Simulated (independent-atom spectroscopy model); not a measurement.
Simulated: angle-resolved photoelectron peak ratio of a uniform film on a substrate, with effective attenuation lengths from TPP-2M inelastic mean free paths (nominal band gaps) corrected for elastic scattering by the single-scattering albedo, Dirac-Hartree-Slater cross sections, magic-angle geometry in the dipole approximation. Angles are from the surface normal. Film TiSi₂ (3.98 g/cm³) on Al₂O₃ (3.95 g/cm³), photon energy 5414.7 eV, peaks Ti 1s (film) and Al 1s (substrate).

Attenuation lengths: 0.919 nm for the film peak in the film, 5.84 nm for the substrate peak in the film and 6.94 nm in the substrate.

Q: The model is R = R∞·[1 − exp(−d/(L_f cos θ))]/exp(−d/(L_s cos θ)), with L_f and L_s the lengths of the film and substrate peaks in the film, and R∞ = 0.4063 the ratio of the two bulk signals. How thick is the film?

```
emission angle (°)  film/substrate ratio
                 0                 0.173
                10                 0.175
                20                 0.183
                30                 0.195
                40                 0.216
                45                 0.231
                50                 0.249
                55                 0.271
```

A: d = 0.46 nm. At normal emission 1 − exp(−d/L_f) = 0.394 and exp(−d/L_s) = 0.924, which gives R ≈ 0.173.
